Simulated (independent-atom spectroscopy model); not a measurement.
Angle-resolved photoemission from 2.1 nm PbS on SiO₂

Simulated: angle-resolved photoelectron peak ratio of a uniform film on a substrate, with effective attenuation lengths from TPP-2M inelastic mean free paths (nominal band gaps) corrected for elastic scattering by the single-scattering albedo, Dirac-Hartree-Slater cross sections, magic-angle geometry in the dipole approximation. Angles are from the surface normal. Film PbS (7.02 g/cm³) on SiO₂ (2.2 g/cm³), photon energy 1486.7 eV, peaks Pb 4d5/2 (film) and O 1s (substrate).

Attenuation lengths: 1.88 nm for the film peak in the film, 1.72 nm for the substrate peak in the film and 2.59 nm in the substrate.

The ratio is R = R∞·[1 − exp(−d/(L_f cos θ))]/exp(−d/(L_s cos θ)), with L_f and L_s the first two lengths and R∞ = 1.306 the ratio of the bulk signals, which holds the third.

```csv
emission angle (°),film/substrate ratio
0,2.98
10,3.06
20,3.33
30,3.88
40,4.94
45,5.84
50,7.20
55,9.43
```
